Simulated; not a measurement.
CoPdO₂ (usually written PdCoO₂; delafossite type, space group R-3m)

```
CELL_PARAMETERS angstrom
      1.40743     0.81258     5.87743
     -1.40743     0.81258     5.87743
      0.00000    -1.62516     5.87743
ATOMIC_POSITIONS crystal
  Pd 0.00000 0.00000 0.00000
  Co 0.50000 0.50000 0.50000
  O  0.11259 0.11259 0.11259
  O  0.88741 0.88741 0.88741
```

Scan: atom 3 (O, nearest neighbour Co at 1.884 Å; its periodic images, 2.81 Å or more away, move with it) is displaced along Cartesian z, direction (0.000, 0.000, 1.000) in Cartesian axes, by s. The other atoms stay.

These are PBEsol (plane waves to 420 eV, PAW, scalar-relativistic) values and carry that method's errors. k mesh 13×13×13 (Γ-centred), Fermi-Dirac smearing 0.05 eV. E stands for the smeared free energy. With partly filled bands, energies and forces of such displacements shift with the k mesh and the smearing. CoPdO2 is run without spin polarisation and with no Hubbard U. CoPdO2 was placed on the delafossite prototype, the structure of the known metallic oxide PdCoO2; the cell is the calculated one, not a measured one. CoPdO2 was relaxed with its symmetry unable to fall. The zero of ΔE is the undisplaced structure. The last digit holds for this mesh only.

| s (Å) | ΔE (meV/cell) |
|---|---|
| -0.380 | withheld |
| -0.304 | 1402.5 |
| -0.228 | 735.3 |
| -0.152 | 309.2 |
| -0.076 | 74.0 |
| 0.000 | 0.0 |
| 0.076 | 71.0 |
| 0.152 | 277.5 |
| 0.228 | 611.0 |
| 0.304 | 1058.7 |
| 0.380 | 1599.3 |

Question: Fit a polynomial form (powers 2, 3, 4) to the given rows and predict ΔE at s = -0.380.

Answer: Least squares on the 10 given rows: ΔE = (12830)·s² + (-6126)·s³ + (4226)·s⁴, in meV/cell with s in Å; root-mean-square residual 7.66 meV/cell. At -0.380 the fit gives 2276.9 meV/cell; the calculation gives 2389.6 meV/cell, so the extrapolation is off by -112.7 (-4.7 %). The quadratic term alone would give 1852.7 meV/cell.

(A displaced cell: forces are minus the slopes of the energy, force constants its curvatures, and phonons follow from these.)
